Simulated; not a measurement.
The relaxed structure here is a generated cell of Ta: the first start was made by placing the elements on the sites of a structure type, and the end was not matched to a known phase here, so it may be hypothetical. Known forms of Ta include space group No. 229.

The end point of a relaxation of Ta. Space group Pm-3n (No. 223). Method: PBEsol (plane waves to 420 eV, PAW, scalar-relativistic).

```cif
data_Ta8
_chemical_formula_sum 'Ta8'
_space_group_name_H-M_alt 'P 1'
_space_group_IT_number 1
_cell_length_a 5.25278
_cell_length_b 5.25278
_cell_length_c 5.25278
_cell_angle_alpha 90.000
_cell_angle_beta 90.000
_cell_angle_gamma 90.000
loop_
_space_group_symop_operation_xyz
  'x, y, z'
loop_
_atom_site_label
_atom_site_type_symbol
_atom_site_fract_x
_atom_site_fract_y
_atom_site_fract_z
_atom_site_occupancy
Ta1 Ta 0.25000 0.00000 0.50000 1
Ta2 Ta 0.75000 0.00000 0.50000 1
Ta3 Ta 0.00000 0.50000 0.25000 1
Ta4 Ta 0.00000 0.50000 0.75000 1
Ta5 Ta 0.50000 0.25000 0.00000 1
Ta6 Ta 0.50000 0.75000 0.00000 1
Ta7 Ta 0.00000 0.00000 0.00000 1
Ta8 Ta 0.50000 0.50000 0.50000 1
```

```json
{
  "volume_per_atom": "18.12 Å³",
  "band_gap": "no gap (metallic)",
  "Density of states at the Fermi level": "about 0.80 states/eV/atom (0.05 eV Fermi–Dirac broadening, 9×9×9 k-mesh)",
  "shortest_distances": "Ta–Ta 2.63 Å",
  "k-mesh": "9×9×9"
}
```

Band energies at high-symmetry points (eV from the Fermi level; labels of this space group; no spin-orbit coupling), from −5 eV up to 2.3 eV:

| point | energies |
|---|---|
| Γ | -4.39 -4.39 -3.59 -2.83 -2.83 -2.83 -2.12 -2.01 -2.01 -2.01 -1.39 -1.39 -1.39 -1.19 -1.06 -1.06 -1.06 -0.78 -0.78 0.07 0.07 0.84 0.84 0.84 |
| X | -4.17 -4.17 -3.09 -3.09 -2.41 -2.41 -2.16 -2.16 -1.75 -1.75 -1.15 -1.15 -0.99 -0.99 -0.46 -0.46 -0.03 -0.03 0.30 0.30 0.43 0.43 2.01 2.01 2.23 2.23 |
| M | -4.76 -4.63 -4.63 -4.52 -3.86 -3.55 -3.55 -2.14 -1.81 -1.81 -1.45 -1.43 -1.15 -1.12 -1.12 -0.92 -0.67 -0.45 -0.45 -0.27 0.15 0.57 0.57 1.70 1.70 1.77 2.05 2.07 |
| R | -3.79 -3.79 -3.79 -3.79 -3.79 -3.79 -3.43 -3.43 -1.81 -1.81 -1.81 -1.81 -0.94 -0.94 -0.94 -0.94 -0.94 -0.94 -0.09 -0.09 -0.09 -0.09 -0.09 -0.09 |

No spin polarisation in the result.

The run could not lose the symmetry of its start, so the end can be a saddle point.

All atoms sit on sites fixed by symmetry, so only the cell could relax.
